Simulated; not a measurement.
# AcOsSi in the BaPtSb-type structure

Method: PBEsol, scalar-relativistic; no spin polarisation; PAW, 600 eV, 8×8×8 k-mesh, Gaussian smearing of 0.05 eV. The datasets are the program's generated set soft_2.

```yaml
crystal:
  lattice:
    - [4.13650, 0.00000, 0.00000]
    - [-2.06825, 3.58232, 0.00000]
    - [0.00000, 0.00000, 4.59198]
  atoms:
    - { symbol: Ac, position: [0.00000, 0.00000, 0.00000] }
    - { symbol: Os, position: [0.66667, 0.33333, 0.50000] }
    - { symbol: Si, position: [0.33333, 0.66667, 0.50000] }
```

The cell came from substitution into a structure type; whether the compound takes it is for experiment to say.

The cell above was scaled in volume, and shape and atoms were relaxed at each volume within its symmetry. Energies are counted from the cell above.

The cell is relaxed to zero pressure at this level.

```csv
V (Å³/atom),ΔE (meV/atom),P (GPa)
21.77,13.2,4.9
22.23,?,?
22.68,0.0,0.0
23.14,3.0,-2.0
23.59,11.4,-3.8
```

Problem. Fill in the withheld row.

Solution. ΔE (meV/atom): 3.2, P (GPa): 2.3.

Problem. What do the points give for the equilibrium volume, the bulk modulus and its pressure derivative (third-order Birch–Murnaghan)?

Solution. V0 = 22.68 Å³/atom, B0 = 108 GPa, B0′ isn't fixed: the energies give 5.5, and a fit of the pressures differs by over 0.35.

B0·V0 = 108.1 GPa × 22.68 Å³ = 15.30 eV/atom sets the scale: near the minimum ΔE ≈ ½ B0 V0 x², with x = V/V0 − 1, and a pressure of 1.1 GPa squeezes the volume by about 1 %. At the ends of the curve: x = −4.0 % predicts 12.1 meV/atom and the run gives 13.2; x = +4.0 % predicts 12.4 meV/atom and the run gives 11.4. The lopsidedness is anharmonic: atoms resist being pushed together more than being pulled apart.

Spin–orbit coupling, which matters for such heavy elements, is left out. The cell is a metal with an odd number of electrons, and spin polarisation wasn't tried.

Wall-clock times with 3 atoms in the input, where recorded: PBEsol fixed-volume relaxation (4 runs), 14 to 21 s each; PBEsol single point, 27 s. They ran on 4 threads (processor not recorded). Each time covers all that its run computed. The program was a development build.
